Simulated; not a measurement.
CaTiO3 (cubic perovskite, Pm-3m) under volume change, plane-wave PAW HSE06, scaled uniformly.

| V (Å³/atom) | E − E(relaxed) (meV/atom) | P (GPa) |
|---|---|---|
| 10.325 | 67.6 | 22.95 |
| 10.665 | 28.5 | 14.09 |
| 11.005 | 6.9 | 6.52 |
| 11.346 | 0.0 | 0.04 |
| 11.686 | 5.9 | -5.49 |
| 12.027 | 22.8 | -10.23 |
| 12.367 | 48.9 | -14.28 |

What does a third-order Birch–Murnaghan fit give for V₀, B₀ and B′?

V₀ = 11.35 Å³/atom, B₀ = 199 GPa, B′ = 4.2.

The cell is a constructed one: a structure type filled with these elements; the Crystallography Open Database files this formula in space group No. 221, but the cells were not matched. Whether it is the stable phase at ambient conditions was not checked. The HSE06 relaxation kept the symmetry of its start; whether a distortion lowers the energy is not shown. No spin polarisation was allowed.

Potentials: the later of the program's two PAW sets.
